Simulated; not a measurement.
# K2CaMoO6, settings compared

The command:

```bash
dft run input.yaml --threads 1 --pin off --max-ram 2560MiB --backend cpu --events-out ev --progress --plain --runs-dir out
```

input.yaml:

```yaml
crystal:
  lattice:
    - [0.0, 4.152076, 4.152076]
    - [4.152076, 0.0, 4.152076]
    - [4.152076, 4.152076, 0.0]
  atoms:
    - { symbol: K, position: [0.25, 0.25, 0.25] }
    - { symbol: K, position: [0.75, 0.75, 0.75] }
    - { symbol: Ca, position: [0.0, 0.0, 0.0] }
    - { symbol: Mo, position: [0.5, 0.5, 0.5] }
    - { symbol: O, position: [0.72814, 0.27186, 0.27186] }
    - { symbol: O, position: [0.27186, 0.72814, 0.27186] }
    - { symbol: O, position: [0.27186, 0.72814, 0.72814] }
    - { symbol: O, position: [0.72814, 0.27186, 0.72814] }
    - { symbol: O, position: [0.27186, 0.27186, 0.72814] }
    - { symbol: O, position: [0.72814, 0.72814, 0.27186] }
  symmetry: { tolerance: 0.0003 }
kpoints:
  mp_grid: { grid: [4, 4, 4], shift: [0, 0, 0] }
magnetization:
  spin_polarized: false
scf:
  occupations: { method: fermi_dirac }
hamiltonian:
  pseudopotentials: { kind: paw }
  xc: r2scan
basis:
  ecutwfc: 500
output:
  forces: true
  stress: true
  eigenvalues: true
  write_density: true
  write_potential: true
  elf: true
  volumetric_format: npy
```

Origin of the cell: a known structure type with other elements, at an estimated volume, so it need not be a known compound.

The smearing width isn't typed, so it takes its default of 0.1 eV.

Output of this run (shortened):

```
Pseudopotentials: kind: paw
Pseudopotential: K, paw, valence charge 9, recommended cutoff 500 eV (meta_gga), K.paw
Pseudopotential: Ca, paw, valence charge 10, recommended cutoff 500 eV (meta_gga), Ca.paw
Pseudopotential: Mo, paw, valence charge 14, recommended cutoff 500 eV (meta_gga), Mo.paw
Pseudopotential: O, paw, valence charge 6, recommended cutoff 500 eV (meta_gga), O.paw
Functional definition: r2SCAN
  exchange = r2scan_x(k0 = k0, k1 = k1, a1 = a1)
  correlation = r2scan_c
Crystal: 10 atoms, lattice volume = 143.161 Å³
Basis set: ecut = 500 eV, 3695 PW (Γ), exchange–correlation on 180×180×180 points (64 copies of the dense FFT grid, shifted against one another)
Bands: 49, of which v1, the nominal top of the filled ones, is band 39 counted from 1 (38 counted from 0)
[… 15 lines left out …]
Initial density: superposition of atomic densities (neutral atoms: chi_scale 0, normalization atom), corrected by the library's trained network
Functional: x = r2scan, c = r2scan; τ floored in thin density (d = 2e-4 eV/Å³)
SCF iter   1: F=—  HF=-13289.844086 eV  Δρ=1.21e-2  dr2=3.11e-1  dr2_τ=3.72e-1  defer=19
SCF iter   2: F=—  HF=-13290.317125 eV  Δρ=2.74e-2  dr2=2.03e0  dr2_τ=1.82e-1  defer=27  recentre
SCF iter   3: F=—  HF=-13289.961569 eV  Δρ=4.07e-3  dr2=2.92e-2  dr2_τ=7.51e-4  defer=27
SCF iter   4: F=—  HF=-13289.956950 eV  Δρ=3.88e-4  dr2=1.67e-4  dr2_τ=6.45e-5  defer=24
SCF iter   5: F=—  HF=-13289.957004 eV  Δρ=1.82e-4  dr2=4.29e-5  dr2_τ=5.30e-6  defer=24
SCF iter   6: F=—  HF=-13289.957156 eV  Δρ=4.81e-5  dr2=2.44e-6  dr2_τ=2.47e-7  defer=24
SCF iter   7: F=—  HF=-13289.957157 eV  Δρ=9.69e-6  dr2=1.62e-7  dr2_τ=9.28e-9  defer=24
SCF iter   8: F=-13289.957157 eV  HF=-13289.957157 eV  Δρ=1.33e-6  dr2=3.63e-9  dr2_τ=4.40e-10
SCF 1 converged in 8 iterations: F = -13289.957157 eV  dr2 = 3.63e-9
SCF converged after 8 iterations
Free energy (F): -13289.957157 eV
Harris-Foulkes:  -13289.957157 eV  (|F-HF|=2.28e-9)
Internal energy: -13289.688822 eV  (E = F + TS)
E sigma→0 (E₀):  -13289.822990 eV
Entropy (-TS):   -0.268336 eV (-26.834 meV/atom)
Fermi energy:    5.411547 eV
--- Per-component energies (eV) ---
  E_band       = -630.512704
  E_kinetic    = 2279.038715
  E_local      = -5328.240803  (includes V_loc(G=0)·N_el)
  E_nonlocal   = 510.549213
  E_hartree    = 1871.959592
  E_xc         = -1023.264009
  E_vxc        = -1457.723158  (∫ρ·V_xc dr)
  E_paw        = -6611.663284  (= ΣΔE_a)
  E_vpaw       = -470.795756  (= ΣTr[D̂ρ^β])
  E_aug_tail   = 0.005639  (compensation charges beyond the density's cutoff)
  E_vtau       = 92.735796  (kinetic-family band-sum trace: ∫τ·v_τ [+ j·A + Jᵃ·Aᵃ] dr)
  E_ewald      = -4987.047999
  E_core_change = -1.025885  (= ΣΔE_core)
  E_smearing   = -0.268336  (= −TS)
  Σ components = -13289.957157   (vs F -13289.957157, Δ=0.00e0)
--- Forces (eV/Å), atoms counted from 1 ---
  atom   1  K      0.000000    -0.000000    -0.000000
[… 4 lines left out …]
  atom   6  O     -0.000000     0.136959     0.000000
  atom   7  O     -0.136959    -0.000000     0.000000
  atom   8  O      0.000000    -0.136959    -0.000000
  atom   9  O     -0.000000    -0.000000     0.136959
  atom  10  O      0.000000     0.000000    -0.136959
  max |Σ_I F_I| component: 1.67e-16 eV/Å
--- Stress (GPa, compression-positive) ---
        3.511729       0.000000       0.000000
        0.000000       3.511729      -0.000000
        0.000000       0.000000       3.511729
  P = ⅓ Tr σ = 3.5117 GPa (35.117 kbar)
```

The same input was run again with these changes:

1. `kpoints.mp_grid.grid` [4, 4, 4] → [6, 6, 6]
2. `hamiltonian.hubbard` default → { sites: [{ species: Mo, l: d, u_eff: 4.0 }], double_counting: amf }; `hamiltonian.dispersion` default → d4
3. `scf.lower_state_search` default → "off"; `accuracy` default → medium
4. `kpoints.mp_grid.grid` [4, 4, 4] → [1, 1, 1]; `scf.max_iter` default → 75

```csv
run,end,SCF iterations,P (GPa),max force component (eV/Å),moment (μB),ΔE(σ→0) (meV/atom)
base,converged,8,3.51,0.137,–,0
1,converged,8,3.51,0.137,–,-0.24
2,converged,11,2.82,0.134,–,–
3,converged,8,3.51,0.137,–,0.00
4,converged,8,12.45,1.039,–,442.14
```

Energies are compared only where functional, datasets, charge and starting cell are the same.

Not properties of the system: run 4 (one k-point for a small cell).

Caveats of the base run: no moments, though an odd count or open d shells may carry them; the k mesh is coarse if the cell is a metal.

Time of the base run: 7.6 s on 1 thread of Intel(R) Xeon(R) 6975P-C (Granite Rapids) (shared host), peak memory 0.95 GiB, from the program's own first density.
